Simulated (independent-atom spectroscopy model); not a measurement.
## X-ray reflectivity of Cu / In₂O₃ / Cr / GaN

Calculated: specular X-ray reflectivity by Parratt recursion with Névot-Croce roughness and Henke factors; no beam divergence or background; θ is the grazing angle of incidence, not 2θ. Photon energy 6930.3 eV; layers from the top.

| layer | density (g/cm³) | thickness (nm) | roughness of its top (nm) |
| --- | --- | --- | --- |
| Cu | 8.77 | 1.91 | 0.64 |
| In₂O₃ | 7.06 | 11.2 | 0.64 |
| Cr | 7.16 | 5.76 | 0.99 |
| GaN | 6.15 | substrate | 0.22 |

(θ (°), log₁₀ R): (0.100, -0.01), (0.150, -0.02), (0.200, -0.03), (0.250, -0.04), (0.300, -0.05), (0.350, -0.09), (0.400, -0.20), (0.450, -0.52), (0.500, -1.06), (0.550, -1.21), (0.600, -1.30), (0.650, -1.57), (0.700, -1.88), (0.750, -1.95), (0.800, -1.96), (0.850, -2.10), (0.900, -2.34), (0.950, -2.51), (1.000, -2.52), (1.050, -2.54), (1.100, -2.69), (1.150, -2.94), (1.200, -3.11), (1.250, -3.07), (1.300, -3.05), (1.350, -3.17), (1.400, -3.43), (1.450, -3.69), (1.500, -3.68), (1.550, -3.60), (1.600, -3.67), (1.650, -3.91), (1.700, -4.27), (1.750, -4.33), (1.800, -4.18), (1.850, -4.17), (1.900, -4.39), (1.950, -4.84), (2.000, -5.12), (2.050, -4.81)

The reflectivity stays below one half from 0.45° on. Away from its ends the grid shows 4 minima deeper than 0.02 in log₁₀ R, and log₁₀ R is -4.8 at 2.05°.
